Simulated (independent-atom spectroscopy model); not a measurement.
**X-ray reflectivity of CoSi₂ / Nb / InP**

Calculated: specular X-ray reflectivity by Parratt recursion with Névot-Croce roughness and Henke factors; no beam divergence or background; θ is the grazing angle of incidence, not 2θ. Photon energy 10000 eV; layers from the top.

| layer | density (g/cm³) | thickness (nm) | roughness of its top (nm) |
| --- | --- | --- | --- |
| CoSi₂ | 4.79 | 2.37 | 0.48 |
| Nb | 7.98 | 5.62 | 0.71 |
| InP | 4.81 | substrate | 0.13 |

| θ (°) | log₁₀ R |
| --- | --- |
| 0.1 | -0.02 |
| 0.15 | -0.03 |
| 0.2 | -0.04 |
| 0.25 | -0.16 |
| 0.3 | -0.44 |
| 0.35 | -0.76 |
| 0.4 | -1.16 |
| 0.45 | -1.66 |
| 0.5 | -2.36 |
| 0.55 | -3.70 |
| 0.6 | -3.47 |
| 0.65 | -2.98 |
| 0.7 | -2.90 |
| 0.75 | -3.01 |
| 0.8 | -3.29 |
| 0.85 | -3.81 |
| 0.9 | -5.09 |
| 0.95 | -4.43 |
| 1 | -3.84 |
| 1.05 | -3.63 |
| 1.1 | -3.58 |
| 1.15 | -3.66 |
| 1.2 | -3.84 |
| 1.25 | -4.17 |
| 1.3 | -4.75 |
| 1.35 | -6.42 |
| 1.4 | -5.06 |
| 1.45 | -4.56 |
| 1.5 | -4.37 |
| 1.55 | -4.33 |
| 1.6 | -4.40 |
| 1.65 | -4.57 |
| 1.7 | -4.87 |
| 1.75 | -5.36 |
| 1.8 | -5.94 |
| 1.85 | -5.61 |
| 1.9 | -5.25 |
| 1.95 | -5.09 |
| 2 | -5.06 |
| 2.05 | -5.12 |

The reflectivity stays below one half from 0.3° on. Away from its ends the grid shows 4 minima deeper than 0.02 in log₁₀ R, and log₁₀ R is -5.1 at 2.05°.
